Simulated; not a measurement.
Sb:
```
CELL_PARAMETERS angstrom
      2.17135     1.25363     3.86995
     -2.17135     1.25363     3.86995
      0.00000    -2.50726     3.86995
ATOMIC_POSITIONS crystal
  Sb 0.26865 0.26865 0.26865
  Sb 0.73135 0.73135 0.73135
```

Relaxed with r²SCAN. Special points in fractions of this cell's reciprocal vectors: Γ (0.000, 0.000, 0.000); T (0.500, 0.500, 0.500); H2 (0.763, 0.237, 0.500); H0 (0.500, -0.237, 0.237); L (0.500, 0.000, 0.000); S0 (0.368, -0.368, 0.000); S2 (0.632, 0.000, 0.368); F (0.500, 0.000, 0.500).

Task: List the band energies nearest the Fermi level at these points for r²SCAN with spin–orbit coupling in a plane-wave PAW code.

Result: In eV from the Fermi level; about four levels below and three above (degenerate sets whole), none deeper than 8.9 eV; points with the same levels are listed once.

```json
[
 {"k": "Γ", "below": "-1.98 -1.98 -1.78 -1.78", "above": "1.63 1.63 2.42 2.42"},
 {"k": "T", "below": "-1.34 -1.34 -0.57 -0.57", "above": "0.05 0.05 0.38 0.38"},
 {"k": "H2", "below": "-4.95 -4.95 -1.12 -1.12", "above": "0.74 0.74 4.60 4.60"},
 {"k": "L", "below": "-0.48 -0.48 -0.21 -0.21", "above": "0.27 0.27 0.65 0.65"},
 {"k": "S0", "below": "-3.45 -3.45 -3.04 -3.04", "above": "2.57 2.57 3.14 3.14"},
 {"k": "F", "below": "-4.11 -4.11 -3.69 -3.69", "above": "1.62 1.62 4.66 4.66"}
]
```

Space group R-3m (A7 (α-As type)). The r²SCAN relaxation kept the symmetry of its start; of distortions, only those at the zone centre were tested. The Fermi level of a semimetal is unsure by some 0.05 eV on such meshes.

Potentials: the earlier of the program's two PAW sets. The files were generated under PBE; for other functionals the program regenerates the frozen cores, and for LDA and PBEsol the local potential too.
